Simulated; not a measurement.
HgTe:
```cif
data_Hg3Te3
_chemical_formula_sum 'Hg3 Te3'
_space_group_name_H-M_alt 'P3221'
_space_group_IT_number 154
_space_group_name_Hall 'P 32 2"'
_cell_length_a 4.74021
_cell_length_b 4.74021
_cell_length_c 10.40288
_cell_angle_alpha 90.000
_cell_angle_beta 90.000
_cell_angle_gamma 120.000
loop_
_atom_site_label
_atom_site_type_symbol
_atom_site_symmetry_multiplicity
_atom_site_Wyckoff_symbol
_atom_site_fract_x
_atom_site_fract_y
_atom_site_fract_z
_atom_site_occupancy
Hg1 Hg 3 a 0.68470 0.68470 0.00000 1
Te1 Te 3 b 0.51165 0.51165 0.50000 1
```

Relaxed at zero pressure with the unnamed program at the PBE level (PAW).

### Question
The volume is raised by 6 % and shape and atoms relax at that volume. What pressure results, and how do the axes share the change?

### Answer
-0.4 GPa; a 2.6 %, b 2.6 %, c 0.7 %; the energy rises by 2 meV/atom.

### Question
The gap sampled on the k-mesh is 0.66 eV before. And after?

### Answer
0.92 eV.

### Question
Give the new structure.

### Answer

Space group P3₂21 (No. 154); a = 4.864 Å, b = 4.864 Å, c = 10.474 Å, α = 90.00°, β = 90.00°, γ = 120.00°

```csv
atom,site,symmetry,x,y,z
Hg,3a,.2.,0.7133,0.7133,0.0000
Te,3b,.2.,0.4932,0.4932,0.5000
```

The phase is kept; no other phase was compared at this pressure.

Space group P3_221. The first step of the workflow began from a Materials Project structure, measured or hypothetical; the Crystallography Open Database copy checked does not list it. It is not the phase usual at ambient conditions (space group No. 216). The PBE relaxation kept the symmetry of its start; whether a distortion lowers the energy is not shown. Scalar-relativistic: spin–orbit coupling is off unless named, which matters more the heavier the elements.

Potentials: the later of the program's two PAW sets.
